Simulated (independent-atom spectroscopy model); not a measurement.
# X-ray reflectivity of VO₂ / ZrN / Al₂O₃

Simulated: specular X-ray reflectivity by Parratt recursion with Névot-Croce roughness and Henke factors; no beam divergence or background; θ is the grazing angle of incidence, not 2θ. Photon energy 8047.8 eV; layers from the top.

| layer | density (g/cm³) | thickness (nm) | roughness of its top (nm) |
| --- | --- | --- | --- |
| VO₂ | 4.37 | 9.95 | 0.72 |
| ZrN | 6.75 | 1.77 | 0.29 |
| Al₂O₃ | 3.95 | substrate | 0.35 |

(θ (°), log₁₀ R): (0.100, -0.02), (0.150, -0.03), (0.200, -0.05), (0.250, -0.07), (0.300, -0.37), (0.350, -0.93), (0.400, -1.68), (0.450, -2.25), (0.500, -2.02), (0.550, -1.92), (0.600, -2.01), (0.650, -2.26), (0.700, -2.72), (0.750, -3.70), (0.800, -3.97), (0.850, -3.14), (0.900, -2.91), (0.950, -2.89), (1.000, -3.01), (1.050, -3.29), (1.100, -3.77), (1.150, -4.46), (1.200, -4.18), (1.250, -3.80), (1.300, -3.66), (1.350, -3.67), (1.400, -3.80), (1.450, -4.06), (1.500, -4.44), (1.550, -4.78), (1.600, -4.70), (1.650, -4.51), (1.700, -4.43), (1.750, -4.47), (1.800, -4.61), (1.850, -4.85), (1.900, -5.18), (1.950, -5.47), (2.000, -5.51), (2.050, -5.43)

The reflectivity stays below one half from 0.3° on. Away from its ends the grid shows 5 minima deeper than 0.02 in log₁₀ R, and log₁₀ R is -5.4 at 2.05°.
